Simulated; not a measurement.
# AcSe, relaxed from a CuPt-type start to space group Fm-3m (read at 0.02 Å)

The computed numbers are results of r²SCAN, scalar-relativistic (no spin polarisation) in a plane-wave PAW code at 600 eV, 10×10×10 k-mesh, Gaussian smearing of 0.05 eV. The datasets are the program's generated set soft_2.

```
Ac Se
1.0
     2.23506    1.29041    3.64130
    -2.23506    1.29041    3.64130
     0.00000   -2.58083    3.64130
Ac Se
1 1
Direct
  0.50000 0.50000 0.50000
  0.00000 0.00000 0.00000
```

The start was a prototype's sites filled with these elements, not a measured cell.

The cell has space group R-3m (read at 0.01 Å). In it the stress is -0.03, -0.03, 0.05, 0.00, 0.00, 0.00 GPa, so the shape isn't fully relaxed, and the largest force component 0.000 eV/Å. Each change below starts from this cell, without further relaxation. Stress is in GPa, positive in compression, in the order xx, yy, zz, yz, xz, xy; energies are counted from the cell above and are free energies with the smearing's entropy, which match forces and stress in a metal.

**Question.** One atom was moved along a Cartesian axis, and these forces appeared. Which atom, and about how far?
```
atom  Fx (eV/Å)     Fy      Fz
 Ac1      0.000  0.000  -0.286
 Se2      0.000  0.000   0.286
```

**Answer.** Atom 1 (Ac) is moved by 0.05 Å along z; the energy changes by 7.1 meV per cell. Moving the other atom the opposite way is the same thing.

**Question.** What stress follows from an engineering strain of -2 % in yy, atoms carried along?

**Answer.** 0.71, 2.35, 1.28, 0.69, 0.00, 0.00 GPa; the energy changes by 8.9 meV per cell.
The change of the stress over the strain gives a clamped-atom stiffness of about 119 GPa for this component, a secant value that lies under the elastic constant in tension and over it in compression, by several per cent for each per cent of strain.
In a harmonic crystal the energy would rise by V(½Cε² − σ₀ε), with σ₀ the stress of the unstrained cell, = 9.1 meV, which matches.

**Question.** All atoms and the cell are disturbed at random:
```xyz
2
Lattice="2.2489 1.3106 3.6310 -2.2059 1.3227 3.6004 0.0319 -2.6489 3.6212" Properties=species:S:1:pos:R:3 pbc="T T T"
Ac    0.0359   -0.0879    5.3895
Se    0.0015    0.0801    0.0368
```
Give the energy change, the stress and the forces.

**Answer.** 90.7 meV per cell; stress -0.20, -0.68, 0.20, 0.22, -0.92, 0.57 GPa.
| atom | Fx (eV/Å) | Fy | Fz |
| --- | --- | --- | --- |
| Ac1 | 0.033 | 0.847 | 0.362 |
| Se2 | -0.033 | -0.847 | -0.362 |

These numbers lack spin–orbit coupling. The cell is a metal with an odd number of electrons, and spin polarisation wasn't tried.

Timing: 4 timed runs behind this (r2SCAN single point; inputs of 2 atoms) needed 40 s to 2.3 min of wall time each, on 2 threads (processor not recorded). The program was a development build.
